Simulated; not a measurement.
HgSe in space group P3_221 (No. 154; Hg on 3a, Se on 3b) under volume change, LDA in a plane-wave PAW code, shape and atoms relaxed at each volume.

| V (Å³/atom) | E − E(relaxed) (meV/atom) | P (GPa) |
|---|---|---|
| 21.930 | [?] | [?] |
| 22.653 | [?] | [?] |
| 23.376 | 3.0 | 1.40 |
| 24.099 | 0.0 | 0.00 |
| 24.822 | 2.5 | -1.11 |
| 25.545 | 9.2 | -1.84 |
| 26.268 | 18.7 | -2.31 |

Question: What belongs in the gaps?

Answer: 
- 21.930, E − E(relaxed) (meV/atom): 31.2
- 21.930, P (GPa): 5.09
- 22.653, E − E(relaxed) (meV/atom): 13.0
- 22.653, P (GPa): 3.12

Question: What does a third-order Birch–Murnaghan fit give for V₀, B₀ and B′?

Answer: V₀ = 24.11 Å³/atom, B₀ = 38.6 GPa, B′ = 7.4.

The workflow started from a Materials Project entry (that database holds measured and hypothetical structures alike); the Crystallography Open Database copy checked does not list it. COD files the formula under space group No. 216. Its standing as an ambient phase is unchecked. Symmetry was held in the LDA relaxation; its stability against distortions is not shown here. A crystal of weakly bound chains computed without a dispersion correction: the cell and the soft elastic constants depend strongly on that. Scalar-relativistic: spin–orbit coupling is off unless named, which matters more the heavier the elements.

Potentials: the later of the program's two PAW sets.
